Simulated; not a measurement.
**CmCo in the CsCl-type structure**

Computed with an electronic-structure code (plane waves, PAW, 420 eV cutoff): PBEsol, scalar-relativistic, collinear spin, 10×10×10 k-mesh, Gaussian smearing of 0.05 eV. The datasets are the program's generated set soft_2.

```
Cm Co
1.0
     3.38105    0.00000    0.00000
     0.00000    3.38105    0.00000
     0.00000    0.00000    3.38105
Cm Co
1 1
Cartesian
  0.0000 0.0000 0.0000
  1.6905 1.6905 1.6905
```

This is a trial structure made by placing the elements on a prototype's sites, so it needn't be the stable form.

Magnetic state: ferrimagnetic, site spin moments Cm 6.69; Co -0.50 μB.

At this volume the pressure is -6.5 GPa, so the search was stopped short, and this level's equilibrium lies at a smaller volume.

Path: Γ–X–M–Γ–R–X | R–M, with Γ = (0.000, 0.000, 0.000), X = (0.000, 0.500, 0.000), M = (0.500, 0.500, 0.000), R = (0.500, 0.500, 0.500) in reciprocal vectors of the calculation's cell.

Task: Is it a metal or an insulator, and if it has a gap, where are the band edges on this path?

Result: A metal: bands cross the Fermi level.

Levels between -5 and 3 eV from the Fermi level at the path's named points:
```tsv
point	spin	below E_F (eV)	above E_F (eV)
Γ	up	-2.71 -2.71 -2.39 -2.39 -2.39 -2.27 -2.27 -2.27 -2.13 -0.68 -0.68 -0.68	1.74 1.74
Γ	down	-2.68 -2.68 -0.94 -0.94 -0.94	1.31 1.31 1.31 1.37 1.37 1.37 1.69 2.19 2.19
X	up	-3.57 -3.04 -2.84 -2.50 -2.50 -2.47 -2.02 -2.02 -1.61 -0.55 -0.32 -0.32 -0.09	0.10 0.69 2.28 2.28
X	down	-2.78 -2.12 -1.72 -1.07 -1.07 -1.01 -0.29	1.42 1.49 1.64 1.64 1.68 1.93 1.95 1.95
M	up	-3.93 -2.74 -2.63 -2.63 -2.36 -2.27 -2.27 -2.03 -1.97 -1.41 -1.41	0.07 0.26 2.14 2.71 2.71
M	down	-3.62 -2.45 -1.50 -1.50 -0.73 -0.30	0.73 0.73 1.27 1.43 1.43 1.84 1.91 2.78
R	up	-2.76 -2.36 -2.36 -2.36 -2.09 -2.09 -2.09 -1.88 -1.88 -1.88 -0.81 -0.81 -0.81	0.10 0.10
R	down	-1.19 -1.19 -1.19 -1.00 -1.00 -1.00 -0.71 -0.71	0.19 1.39 1.39 1.39 1.76 1.76 1.76
```

Without a U the 5f levels of Cm lie too near the Fermi level, so their share of the states there, and what hangs on it, is overstated. Scalar-relativistic only: spin–orbit splittings of the heavy atoms' levels are missing. The run wasn't fully tested for a lower electronic state. Site moments are of spin, integrated over atomic spheres. The antiparallel order was set by the start and isn't a prediction.

The run behind this (2 atoms in its input, 2 SCF iterations) needed 5.5 s on 4 threads (processor not recorded). The program was a development build.
